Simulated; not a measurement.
One crystal and one scan (frozen-phonon scan) at two levels, PBE (plane waves to 420 eV, PAW, scalar-relativistic) and r2SCAN (plane waves to 500 eV, PAW, scalar-relativistic), each from its own relaxed cell and on its own mesh. The cell shown is that of PBE.

TaC (rock salt)

```
CELL_PARAMETERS angstrom
      0.00000     4.47586     4.47586
      2.23793     0.00000     2.23793
      2.23793     2.23793     0.00000
ATOMIC_POSITIONS crystal
  C  0.00000 0.00000 0.00000
  C  0.50000 0.00000 0.00000
  Ta 0.25000 0.50000 0.50000
  Ta 0.75000 0.50000 0.50000
```

The atoms are displaced by Q × the pattern below (from a DFPT mode at L = (0.5, 0.0, 0.0), largest move 1; Q in Å), at fixed cell. It is one choice among 2 degenerate patterns. (q is in reciprocal vectors of the primitive cell; the cell shown is doubled to hold the pattern.)

| atom | x | y | z |
|---|---|---|---|
| C1 | -0.285 | 0.520 | -0.805 |
| C2 | 0.285 | -0.520 | 0.805 |

Atoms not listed stay in place.

Spin-orbit coupling is left out, though Ta is heavy. TaC is run without spin polarisation. TaC was relaxed with its symmetry unable to fall. With partly filled bands, energies and forces of such displacements shift with the k mesh and the smearing. Both scans cover Q from -0.280 to 0.280 Å.

ΔE (meV/cell), each from the undisplaced structure of its own level:

```json
[
 {"Q (Å)": "-0.280", "PBE": "1285", "r2SCAN": "1325"},
 {"Q (Å)": "-0.233", "PBE": "894", "r2SCAN": "921"},
 {"Q (Å)": "-0.187", "PBE": "572", "r2SCAN": "590"},
 {"Q (Å)": "-0.140", "PBE": "322", "r2SCAN": "332"},
 {"Q (Å)": "-0.093", "PBE": "143", "r2SCAN": "withheld"},
 {"Q (Å)": "-0.047", "PBE": "36", "r2SCAN": "37"},
 {"Q (Å)": "0.000", "PBE": "0", "r2SCAN": "0"},
 {"Q (Å)": "0.047", "PBE": "36", "r2SCAN": "37"},
 {"Q (Å)": "0.093", "PBE": "143", "r2SCAN": "withheld"},
 {"Q (Å)": "0.140", "PBE": "322", "r2SCAN": "332"},
 {"Q (Å)": "0.187", "PBE": "572", "r2SCAN": "590"},
 {"Q (Å)": "0.233", "PBE": "894", "r2SCAN": "921"},
 {"Q (Å)": "0.280", "PBE": "1285", "r2SCAN": "1325"}
]
```

Task: Estimate the r2SCAN value at 0.093 from the PBE value there and the ratio of the two levels in the two nearest given rows on that side of the minimum.

Result: At 0.047 and 0.140 the ratio r2SCAN/PBE averages 1.029, which gives 1.029 × 143 = 147 meV/cell. The calculation gives 148 meV/cell, +3.5 % against PBE.

(For displaced atoms, the force is minus the slope of the energy, and its curvature is a force constant, which sets phonon frequencies.)
